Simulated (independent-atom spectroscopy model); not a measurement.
k-ratios are calculated against notional pure-element standards by Monte Carlo with 8000 tracks; absorption is included, secondary fluorescence is not, and H to Be give no line.

Question: At 15 keV and take-off angle 40° a compound of density 8.646 g/cm³ gives the k-ratios Ni Kα 0.300, Sn Lα 0.689. It holds only these elements. What is its simplest formula?

Answer: The composition follows by iterating the matrix correction: Ni₃Sn₄, with mass fractions Ni 27.1 %, Sn 72.9 %. The matrix corrections, mass fraction over k-ratio, are Ni 0.90, Sn 1.06; the escaping fractions of the generated X-rays are Ni 0.96, Sn 0.90.

Run: 0.59 s of CPU time on 1 thread of Intel(R) Xeon(R) Processor @ 2.60GHz (shared host), peak memory 0.87 GiB. The time includes the standards where they had not yet been cached.
